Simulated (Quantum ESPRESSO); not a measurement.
## TePb (changed cell): field gradients at the nuclei

```
CELL_PARAMETERS angstrom
      0.00000     3.23819     3.33631
      3.23819     0.00000     3.33631
      3.23819     3.23819     0.00000
ATOMIC_POSITIONS crystal
  Te 0.00000 0.00000 0.00000
  Pb 0.50000 0.50000 0.50000
```
The cell was made here from a computed Materials Project entry: strained by +2 % along the cube axis and by -1 % across it, atoms relaxed (PBE without dispersion, pw.x of a modified build of Quantum ESPRESSO, symmetry kept). The parent is TePb in Fm-3m. Stability against distortions was not tested.

Convention: |Vzz| is the largest principal value, η_Q = (Vxx − Vyy)/Vzz, |C_Q| = |eQVzz/h|. Cores are frozen. Te, Pb had no test against all-electron runs. Spin–orbit coupling is left out, a limit on Te, Pb.

Question: What do the calculations give at each independent site (field gradients by PBE PAW (JTH datasets; density from pw.x of Quantum ESPRESSO, gradients reconstructed from it by a script), 20 Ha, k-mesh 6×6×6 through Γ)?

Answer: 
| site | site symmetry | Vzz (a.u.) | η_Q | ∣C_Q∣ (MHz) |
|---|---|---|---|---|
| Te (atom 1) | 4/mmm | 0.088 | 0.00 | – |
| Pb (atom 2) | 4/mmm | 0.938 | 0.00 | – |
